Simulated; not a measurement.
Computed with an electronic-structure code (plane waves, PAW, 600 eV cutoff): PBEsol, scalar-relativistic, no spin polarisation, Γ-centred 6×6×6 mesh, 0.05 eV Gaussian smearing; PAW files: the program's generated set soft_2.

The calculation on XSe, where X is one element, gave:

| Quantity | Value |
| --- | --- |
| Space group | P-6m2 (No. 187) |
| Conventional cell | a = 4.576 Å, b = 4.576 Å, c = 4.172 Å, α = 90.00°, β = 90.00°, γ = 120.00° |
| Volume | 37.83 Å³/atom |
| Band gap | 1.61 eV |
| Smallest direct gap | 1.61 eV |
| Formation energy from the elements (0 K, uncorrected) | -1.80 eV/atom |
| Bulk modulus (Birch–Murnaghan) | 34 GPa |
| Pressure derivative B0′ | 4.3 |

Sites: X on 1a, Se on 1f.

**Question.** Which element is X?
A. Ac
B. Th
C. Ra
D. Fr

**Answer.** C. X is Ra, so the compound is RaSe.

This is a trial structure: the heavier alkaline earths' oxides and chalcogenides take the rock-salt structure.

Semilocal functionals underestimate band gaps, commonly by a third or more. No spin–orbit coupling, a notable omission for heavy elements.

Wall times with 2 atoms in the input, where recorded: PBEsol fixed-volume relaxation (4 runs), 12 to 16 s each; PBEsol single point, 20 s. They ran on 4 threads (processor not recorded). The times give a sense of scale, and aren't a controlled comparison. The program was a development build.
